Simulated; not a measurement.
Ribbons are cut from the relaxed MgO monolayer (P-6m2, bond 1.91 Å, gap on the mesh 3.38 eV); N counts dimer lines (armchair) or zigzag chains, and the edge energy is per length, the mean of both edges over the sheet. Caps count from half an H2 molecule.

Level of theory: DFT PBE, scalar-relativistic, plane waves, PAW.

Cutoff 420 eV, Gaussian smearing of 0.05 eV, energies at zero smearing, symmetry of each start kept, no spin polarisation.

```csv
start,atoms,k mesh,edge energy (eV/Å),period (Å),gap on the mesh (eV)
"armchair, N = 5 with H caps",14,1×1×6,0.169,5.622,3.29
"armchair, N = 8 with H caps",20,1×1×6,0.168,5.670,2.94
"armchair, N = 9 with H caps",22,1×1×6,0.168,5.676,2.88
```

Timing: 4 timed runs behind this (PBE cell relaxation) took 2.8 s to 2.8 min of wall time each, on 4 threads of Intel Xeon Platinum 8259CL (Skylake/Cascade Lake) or Intel Xeon Platinum 8488C (Sapphire Rapids). Shared hosts; development build.
